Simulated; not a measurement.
## Data sheet: B$_{2}$Ru (DFT)

B$_{2}$Ru:
```xyz
3
Lattice="3.0060 0.0000 0.0000 -1.5030 2.6033 0.0000 0.0000 0.0000 3.2312" Properties=species:S:1:pos:R:3 pbc="T T T"
Ru     0.0000     0.0000     0.0000
B      0.0000     1.7355     1.6156
B      1.5030     0.8678     1.6156
```

Space group P6/mmm (No. 191); conventional cell a = 3.006 Å, b = 3.006 Å, c = 3.231 Å, α = 90.00°, β = 90.00°, γ = 120.00°.

Method: the unnamed program at the PBEsol level (PAW). Structure relaxed to zero pressure with the same functional. Other levels are named where they apply.

### Cell and energy

```
Quantity                                                      Value
-----------------------------------------------------  ------------
Volume per atom                                             8.43 Å³
Density                                                  8.06 g/cm³
Formation energy from the elements (no fitted shifts)  0.13 eV/atom
```

### Electronic structure

```
Property                                                                     Value
------------------------------------  --------------------------------------------
Electronic character                                             metallic (no gap)
Density of states at the Fermi level  0.63 states/eV per atom (mean over ±0.08 eV)
Gap with spin–orbit coupling                                       none (metallic)
```

### Mechanics

```
Property                                                                                       Value
--------------------------------------------  ------------------------------------------------------
Bulk modulus (Birch–Murnaghan fit)                                                           308 GPa
Pressure derivative B′                                                                           4.2
Elastic constants (relaxed ions, GPa)         C11 = 457, C12 = 276, C13 = 220, C33 = 441, C44 = 37.1
Mechanical stability                                          stable (all eigenvalues of C positive)
Hill bulk and shear moduli                                                          309 and 67.5 GPa
Young's modulus                                                                              189 GPa
Poisson's ratio                                                                                 0.40
Debye temperature from the elastic constants                                                   479 K
```

### Phonons

```
Item                                           Result
-----------------------------  ----------------------
Highest zone-centre frequency                772 cm⁻¹
Zone-centre stability          no imaginary mode at Γ
```

The cell is a constructed one: a structure type filled with these elements; neither database checked (COD, Materials Project) lists it. COD files the formula under space group No. 59. Its standing as an ambient phase is unchecked. The cell was relaxed with PBEsol under the symmetry of its start. No spin polarisation was allowed. As this level gives no gap, shear constants depend on the k-mesh and smearing (Fermi–Dirac, 0.1 eV here). As this level gives no gap, phonon frequencies hold no LO–TO term and depend on the k-mesh and smearing (Fermi–Dirac, 0.1 eV here). On the denser mesh and wider smearing of the elastic run this cell carries a stress of 0.4 GPa. The references are the lowest solids computed at this level, not always the standard phases. Spin–orbit coupling is left out wherever it is not named.

Potentials: the earlier of the program's two PAW sets. The files were generated under PBE; for other functionals the program regenerates the frozen cores, and for LDA and PBEsol the local potential too.
